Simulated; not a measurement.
NaInSe₂ (space group R-3m)

```
NaInSe2
1.0
    1.98533     1.14623     6.96547
   -1.98533     1.14623     6.96547
    0.00000    -2.29246     6.96547
Na In Se
1 1 2
Direct
  0.50000   0.50000   0.50000
  0.00000   0.00000   0.00000
  0.74032   0.74032   0.74032
  0.25968   0.25968   0.25968
```

Two coordinates are scanned: the volume, and the ratio of the stretch along z (the conventional c axis) to the stretch across it. Atoms keep their fractional coordinates.

Level of theory: PBEsol (plane waves to 420 eV, PAW, scalar-relativistic). k mesh 10×10×10 (Γ-centred), Fermi-Dirac smearing 0.05 eV. Compression counts positive. As the atoms are clamped, bonds stretch with the cell, which overstates energies and stresses. NaInSe2 was relaxed with its symmetry unable to fall.

At one point of the scan the stress tensor (GPa) is:

```
   1.18     0.00     0.00
   0.00     1.18     0.00
   0.00     0.00     1.14
```

**Question.** Which point is it?
A) V/V₀ = 0.960, (c/a)/(c/a)₀ = 0.960
B) V/V₀ = 0.960, (c/a)/(c/a)₀ = 1.080
C) V/V₀ = 1.000, (c/a)/(c/a)₀ = 1.080
D) V/V₀ = 0.980, (c/a)/(c/a)₀ = 1.000

**Answer.** D, V/V₀ = 0.980, (c/a)/(c/a)₀ = 1.000

(A scan under strain: stresses follow from slopes of the energy per volume, elastic moduli from its curvatures.)
